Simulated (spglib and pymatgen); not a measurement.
NbGa3 in I4/mmm

Space group I4/mmm (No. 139); a = b = 3.795 Å, c = 8.731 Å, α = β = γ = 90.00°

```
atom  site  symmetry       x       y       z
----  ----  --------  ------  ------  ------
Nb      2a     4/mmm  0.0000  0.0000  0.0000
Ga      2b     4/mmm  0.0000  0.0000  0.5000
Ga      4d      -4m2  0.0000  0.5000  0.2500
```

All Nb atoms are moved by 0.15 Å along [111], the rest is kept.

Which space group has the crystal after this change?

Monoclinic, point group m (order 2, from 16), Pearson symbol mS8. Sites in one of the equivalent settings:

Space group Cm (No. 8); a = 5.368 Å, b = 5.368 Å, c = 5.124 Å, α = 90.00°, β = 121.58°, γ = 90.00°

```tsv
atom	site	symmetry	x	y	z
Nb	2a	m	0.0000	0.0000	0.9707
Ga	2a	m	0.0000	0.5000	0.0000
Ga	4b	1	0.5000	0.2500	0.5000
```

The structure is the DFT-relaxed one (GGA, GGA+U or r2SCAN) of Materials Project entry mp-1973. Analysis: spglib and pymatgen, 0.01 Å.
